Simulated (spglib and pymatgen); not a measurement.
Total pair distribution g(r) of the ideal crystal, all pairs weighted alike, broadened by a Gaussian of σ = 0.08 Å:

(r (Å), g(r)): (2.0, 0.00); (2.1, 0.01); (2.2, 0.27); (2.3, 2.70); (2.4, 5.73); (2.5, 2.56); (2.6, 0.24); (2.7, 0.00); (2.8, 0.00); (2.9, 0.00); (3.0, 0.00); (3.1, 0.01); (3.2, 0.29); (3.3, 2.82); (3.4, 5.72); (3.5, 2.44); (3.6, 0.22); (3.7, 0.00); (3.8, 0.00); (3.9, 0.01); (4.0, 0.34); (4.1, 1.92); (4.2, 2.25); (4.3, 0.55); (4.4, 0.03); (4.5, 0.00); (4.6, 0.05); (4.7, 0.61); (4.8, 1.43); (4.9, 0.70); (5.0, 0.07); (5.1, 0.02); (5.2, 0.45); (5.3, 3.05); (5.4, 4.31); (5.5, 1.28); (5.6, 0.09); (5.7, 0.26); (5.8, 2.16); (5.9, 3.75); (6.0, 1.37)

Task: Which structure gives this pair distribution?
A. WO3, Pm-3m (No. 221), a = b = c = 3.8062 Å, α = β = γ = 90.00°
B. NiO, Fm-3m (No. 225), a = b = c = 4.1863 Å, α = β = γ = 90.00°
C. ZnO, P6₃mc (No. 186), a = b = 3.2373 Å, c = 5.2221 Å, α = β = 90.00°, γ = 120.00°
D. CaO, Fm-3m (No. 225), a = b = c = 4.8071 Å, α = β = γ = 90.00°

Result: D, CaO, Fm-3m (No. 225), a = b = c = 4.8071 Å, α = β = γ = 90.00°

Other candidates: ZnO, DFT-relaxed, Materials Project mp-2133; NiO, DFT-relaxed, Materials Project mp-19009; WO3, DFT-relaxed, Materials Project mp-19390.

Coordinates from mp-2605 of the Materials Project (computed, not measured). Worked out with spglib and pymatgen to 0.01 Å.
